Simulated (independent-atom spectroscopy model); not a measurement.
**X-ray reflectivity of B₄C / BN / Si**

Calculated: specular X-ray reflectivity by Parratt recursion with Névot-Croce roughness and Henke factors; no beam divergence or background; θ is the grazing angle of incidence, not 2θ. Photon energy 10000 eV; layers from the top.

```tsv
layer	density (g/cm³)	thickness (nm)	roughness of its top (nm)
B₄C	2.36	3.88	0.23
BN	1.98	4.66	0.84
Si	2.33	substrate	0.46
```

(θ (°), log₁₀ R): (0.100, 0.00), (0.150, -0.01), (0.200, -1.07), (0.250, -1.88), (0.300, -2.11), (0.350, -2.23), (0.400, -2.37), (0.450, -2.56), (0.500, -2.79), (0.550, -3.07), (0.600, -3.37), (0.650, -3.62), (0.700, -3.74), (0.750, -3.78), (0.800, -3.82), (0.850, -3.90), (0.900, -4.04), (0.950, -4.23), (1.000, -4.43), (1.050, -4.57), (1.100, -4.60), (1.150, -4.58), (1.200, -4.57), (1.250, -4.61), (1.300, -4.70), (1.350, -4.83), (1.400, -4.99), (1.450, -5.12), (1.500, -5.18), (1.550, -5.19), (1.600, -5.20), (1.650, -5.22), (1.700, -5.29), (1.750, -5.39), (1.800, -5.51), (1.850, -5.62), (1.900, -5.68), (1.950, -5.71), (2.000, -5.71), (2.050, -5.74), (2.100, -5.79), (2.150, -5.86), (2.200, -5.96), (2.250, -6.04), (2.300, -6.11), (2.350, -6.15), (2.400, -6.17), (2.450, -6.20), (2.500, -6.24), (2.550, -6.30)

The reflectivity stays below one half from 0.2° on. Away from its ends the grid shows 1 minimum deeper than 0.02 in log₁₀ R, and log₁₀ R is -6.3 at 2.55°.
